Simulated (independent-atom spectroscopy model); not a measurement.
# X-ray reflectivity of W / Ti / GaN

Model calculation of the specular X-ray reflectivity by Parratt recursion with Névot-Croce roughness and Henke factors; no beam divergence or background; θ is the grazing angle of incidence, not 2θ. Photon energy 8047.8 eV; layers from the top.

| layer | density (g/cm³) | thickness (nm) | roughness of its top (nm) |
| --- | --- | --- | --- |
| W | 17.58 | 1.87 | 0.33 |
| Ti | 3.93 | 29.7 | 0.36 |
| GaN | 6.15 | substrate | 0.78 |

(θ (°), log₁₀ R): (0.080, -0.02), (0.110, -0.02), (0.140, -0.03), (0.170, -0.04), (0.200, -0.05), (0.230, -0.07), (0.260, -0.11), (0.290, -0.33), (0.320, -0.25), (0.350, -0.73), (0.380, -0.54), (0.410, -0.75), (0.440, -0.94), (0.470, -0.86), (0.500, -0.90), (0.530, -1.08), (0.560, -1.17), (0.590, -1.13), (0.620, -1.16), (0.650, -1.30), (0.680, -1.39), (0.710, -1.38), (0.740, -1.39), (0.770, -1.48), (0.800, -1.59), (0.830, -1.62), (0.860, -1.61), (0.890, -1.66), (0.920, -1.76), (0.950, -1.83), (0.980, -1.84), (1.010, -1.86), (1.040, -1.93), (1.070, -2.02), (1.100, -2.06), (1.130, -2.07), (1.160, -2.12), (1.190, -2.20), (1.220, -2.27), (1.250, -2.30), (1.280, -2.32), (1.310, -2.38), (1.340, -2.47), (1.370, -2.53), (1.400, -2.55), (1.430, -2.59), (1.460, -2.67), (1.490, -2.75), (1.520, -2.80), (1.550, -2.83)

The reflectivity stays below one half from 0.35° on. Away from its ends the grid shows 4 minima deeper than 0.02 in log₁₀ R, and log₁₀ R is -2.8 at 1.55°.
